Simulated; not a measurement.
A relaxed structure of MgB₂ is spoiled in several ways and relaxed again each time (noise and exchanges are one random draw each; squeezed and stretched starts keep its symmetry, which their runs cannot lower; pressure is positive under compression). Computed with PBE (plane waves to 420 eV, PAW, scalar-relativistic).

Space group P6/mmm (No. 191); a = 3.074 Å, b = 3.074 Å, c = 3.528 Å, α = 90.00°, β = 90.00°, γ = 120.00°

| atom | site | symmetry | x | y | z |
|---|---|---|---|---|---|
| Mg | 1a | 6/mmm | 0.0000 | 0.0000 | 0.0000 |
| B | 2d | -6m2 | 0.3333 | 0.6667 | 0.5000 |

| change | first pressure (GPa) | largest first force (eV/Å) | released (eV/atom) | moves | outcome | final group | E − E(parent) (eV/atom) |
|---|---|---|---|---|---|---|---|
| with one B and one Mg atom exchanged in a cell of 6 atoms | 33 | 8.0 | 1.20 | 25 | trapped higher | Pmm2 | +0.69 |
| stretched uniformly to 150 % of its volume | -29 | 0.0 | 0.60 | 12 | returns to the parent | P6/mmm | 0.00 |
| with every coordinate shifted by Gaussian noise of σ = 0.2 Å | 46 | 14.2 | 1.35 | 9 | returns to the parent | P6/mmm | 0.00 |

First-step values come from each run's starting, coarser k-mesh (9×9×7, 8×8×6). Each cell has its own k-point mesh; energy differences are given only to the digits this allows. No spin polarisation in the result.
